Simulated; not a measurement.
NiIrN2, first-principles data

NiIrN2:
```
NiIrN2
1.0
    1.51866     0.87680     5.76812
   -1.51866     0.87680     5.76812
    0.00000    -1.75360     5.76812
Ir Ni N
1 1 2
Direct
  0.50000   0.50000   0.50000
  0.00000   0.00000   0.00000
  0.89579   0.89579   0.89579
  0.10421   0.10421   0.10421
```

Space group R-3m (No. 166); conventional cell a = b = 3.037 Å, c = 17.304 Å, α = β = 90.00°, γ = 120.00°.

Method: PBE (plane waves, PAW). Geometry: relaxed at this level of theory. Other levels are named where they apply.

Cell and energy:

Volume per atom: 11.52 Å³
Density: 10.05 g/cm³
Formation energy from the elements (no fitted shifts): 0.71 eV/atom

Electronic structure:

* **Electronic character**: metallic (no gap)
* **Density of states at the Fermi level**: 1.0 states/eV per atom (mean over ±0.08 eV)

Magnetism:

* **Magnetic order**: non-magnetic (starting moments vanished)

The start of the workflow was typed in or built on a structure type; neither database checked (COD, Materials Project) lists it. Whether it is the stable phase at ambient conditions was not checked. The PBE relaxation kept the symmetry of its start; its stability against distortions is not shown here. The workflow began spin-polarised and lost its moments. Its formation energy is positive at this level, so the cell may be metastable or incomplete. The references are the lowest solids computed at this level, not always the standard phases (solids in place of the gases). Scalar-relativistic: spin–orbit coupling is off unless named, which matters more the heavier the elements.

Potentials: the earlier of the program's two PAW sets.
